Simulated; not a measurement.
A starting guess for HfO2:

```yaml
crystal:
  lattice:
    - [2.65684, 0.00000, 0.00000]
    - [-1.32842, 2.30089, 0.00000]
    - [0.00000, 0.00000, 10.33403]
  atoms:
    - { symbol: Hf, position: [0.33333, 0.66667, 0.25000] }
    - { symbol: Hf, position: [0.66667, 0.33333, 0.75000] }
    - { symbol: O, position: [0.33333, 0.66667, 0.62750] }
    - { symbol: O, position: [0.66667, 0.33333, 0.12750] }
    - { symbol: O, position: [0.66667, 0.33333, 0.37250] }
    - { symbol: O, position: [0.33333, 0.66667, 0.87250] }
```

What pressure and largest force component does PBE (plane waves, PAW) find here?

85.7 GPa and 0.88 eV/Å.

Cell and atoms are relaxed under the start's symmetry. What changes?

The volume grows by 44.2 % and the energy changes by -1213 meV/atom; space group P6_3/mmc. Structure at the end of this first relaxation, on a coarse k-mesh:
```yaml
crystal:
  lattice:
    - [3.12027, 0.00000, 0.00000]
    - [-1.56013, 2.70223, 0.00000]
    - [0.00000, 0.00000, 10.80246]
  atoms:
    - { symbol: Hf, position: [0.33333, 0.66667, 0.25000] }
    - { symbol: Hf, position: [0.66667, 0.33333, 0.75000] }
    - { symbol: O, position: [0.33333, 0.66667, 0.64225] }
    - { symbol: O, position: [0.66667, 0.33333, 0.14225] }
    - { symbol: O, position: [0.66667, 0.33333, 0.35775] }
    - { symbol: O, position: [0.33333, 0.66667, 0.85775] }
```

A made-up cell: these elements were put on the sites of a structure type; neither database checked (COD, Materials Project) lists it. It is not the phase usual at ambient conditions (monoclinic, space group No. 14). The cell was relaxed with PBE under the symmetry of its start; whether a distortion lowers the energy is not shown. No spin polarisation was allowed. A crystal of weakly bound layers computed without a dispersion correction: the cell and the soft elastic constants depend strongly on that. Spin–orbit coupling is left out wherever it is not named.

Potentials: the later of the program's two PAW sets.
